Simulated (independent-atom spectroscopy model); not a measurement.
X-ray reflectivity of Ta / ZrO₂ / GaAs

Calculated: specular X-ray reflectivity by Parratt recursion with Névot-Croce roughness and Henke factors; no beam divergence or background; θ is the grazing angle of incidence, not 2θ. Photon energy 10000 eV; layers from the top.

```
layer  density (g/cm³)  thickness (nm)  roughness of its top (nm)
   Ta            14.86            9.33                       0.15
 ZrO₂             5.11            4.48                       0.81
 GaAs             5.32       substrate                       0.44
```

(θ (°), log₁₀ R): (0.100, -0.04), (0.150, -0.06), (0.200, -0.09), (0.250, -0.14), (0.300, -0.21), (0.350, -0.34), (0.400, -0.57), (0.450, -0.97), (0.500, -1.55), (0.550, -1.95), (0.600, -1.85), (0.650, -1.82), (0.700, -1.93), (0.750, -2.19), (0.800, -2.54), (0.850, -2.82), (0.900, -2.79), (0.950, -2.71), (1.000, -2.73), (1.050, -2.84), (1.100, -3.02), (1.150, -3.20), (1.200, -3.33), (1.250, -3.37), (1.300, -3.38), (1.350, -3.40), (1.400, -3.45), (1.450, -3.54), (1.500, -3.66), (1.550, -3.76), (1.600, -3.82), (1.650, -3.84), (1.700, -3.87), (1.750, -3.92), (1.800, -4.00), (1.850, -4.07), (1.900, -4.12), (1.950, -4.17), (2.000, -4.22), (2.050, -4.27), (2.100, -4.32), (2.150, -4.36), (2.200, -4.40), (2.250, -4.45), (2.300, -4.51), (2.350, -4.55), (2.400, -4.59), (2.450, -4.63), (2.500, -4.67), (2.550, -4.72), (2.600, -4.77), (2.650, -4.80), (2.700, -4.84), (2.750, -4.88), (2.800, -4.93), (2.850, -4.97), (2.900, -5.00), (2.950, -5.04), (3.000, -5.08), (3.050, -5.12)

The reflectivity stays below one half from 0.35° on. Away from its ends the grid shows 2 minima deeper than 0.02 in log₁₀ R, and log₁₀ R is -5.1 at 3.05°.
